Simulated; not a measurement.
Relaxed TiPbO₃ (cubic perovskite):

```
CELL_PARAMETERS angstrom
      3.93504     0.00000     0.00000
      0.00000     3.93504     0.00000
      0.00000     0.00000     3.93504
ATOMIC_POSITIONS crystal
  Pb 0.00000 0.00000 0.00000
  Ti 0.50000 0.50000 0.50000
  O  0.00000 0.50000 0.50000
  O  0.50000 0.50000 0.00000
  O  0.50000 0.00000 0.50000
```

Two-dimensional scan of atom 5 (O, nearest neighbour Ti at 1.968 Å; its periodic images, 3.9 Å or more away, move with it): u runs along (1.000, 0.000, 0.000), v along (0.000, 0.000, 1.000) (Cartesian). Cell and other atoms are fixed.

Level of theory: r2SCAN (plane waves to 500 eV, PAW, scalar-relativistic). k mesh 7×7×7 (Γ-centred), Fermi-Dirac smearing 0.05 eV. Fu and Fv are the components of the force on the atom. Spin-orbit coupling is left out, though Pb is heavy. This is a high-temperature form of TiPbO3. TiPbO3 is run without spin polarisation. TiPbO3 was relaxed with its symmetry unable to fall.

### Question
Predict the Fv (eV/Å) at all points of the grid u = -0.300, -0.150, 0.000, 0.150, 0.300 by v = -0.300, -0.150, 0.000, 0.150, 0.300.

### Answer
Fv (eV/Å), with u across and v down:

```
v \ u   -0.300  -0.150  0.000  0.150  0.300
------  ------  ------  -----  -----  -----
-0.300    1.37    1.24   1.20   1.24   1.37
-0.150    0.62    0.57   0.55   0.57   0.62
0.000     0.00    0.00   0.00   0.00   0.00
0.150    -0.62   -0.57  -0.55  -0.57  -0.62
0.300    -1.37   -1.24  -1.20  -1.24  -1.37
```

(A displaced cell: forces are minus the slopes of the energy, force constants its curvatures, and phonons follow from these.)
